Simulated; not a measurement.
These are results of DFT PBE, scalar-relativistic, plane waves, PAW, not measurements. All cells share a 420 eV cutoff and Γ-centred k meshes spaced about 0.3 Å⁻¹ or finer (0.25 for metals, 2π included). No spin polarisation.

A search for YTl4 relaxed 25 candidates briefly (structure types from databases with the species swapped and random cells on Wyckoff sites, of up to 10 atoms) and refined the best few, then tested the leader with random kicks and phonons.

Energies over the elements count from the elements' standard structures at the same level, with no fitted energy shifts.

Problem. Which structure came out lowest?

Solution. Space group C2/m (No. 12), monoclinic, a = 11.164 Å, b = 4.573 Å, c = 7.881 Å, β = 134.8°. Y is surrounded by 12 Tl at 3.38–3.55 Å; around Tl on its first site lie 9 Tl at 3.38–3.55 Å and 3 Y at 3.39–3.53 Å; around Tl on its second site lie 9 Tl at 3.38–3.55 Å and 3 Y at 3.38–3.55 Å. It came from a random cell (Fmmm), after a further fall when its atoms were moved at random. Its energy over the elements is −0.11 eV/atom, and it has no gap on the mesh. Its phonons show no mode under −5 cm⁻¹ on the q points computed, but dip to 41i cm⁻¹ between them, so its stability is open. 3 other screened cells within 0.15 eV/atom of the leader went unrefined.

```cif
data_structure
_symmetry_space_group_name_H-M 'C2/m'
_symmetry_Int_Tables_number 12
_cell_length_a 11.1643
_cell_length_b 4.5729
_cell_length_c 7.8808
_cell_angle_alpha 90.000
_cell_angle_beta 134.763
_cell_angle_gamma 90.000
_cell_volume 285.67
loop_
_atom_site_label
_atom_site_type_symbol
_atom_site_symmetry_multiplicity
_atom_site_Wyckoff_symbol
_atom_site_fract_x
_atom_site_fract_y
_atom_site_fract_z
_atom_site_occupancy
Y1 Y 2 a 0.00000 0.00000 0.00000 1
Tl1 Tl 4 i 0.80063 0.00000 0.20093 1
Tl2 Tl 4 i 0.09973 0.50000 0.39986 1
```

It is the lowest that this search found, not a proven ground state; larger cells weren't tried, and a mixture of other phases may lie lower. These runs have no spin–orbit coupling, which can matter for Tl. The runs of the search kept here took about 150 CPU minutes on Intel(R) Xeon(R) Platinum 8488C (Sapphire Rapids), a shared host. Some types were kept out of the candidates beforehand, so the set may lack a known form.
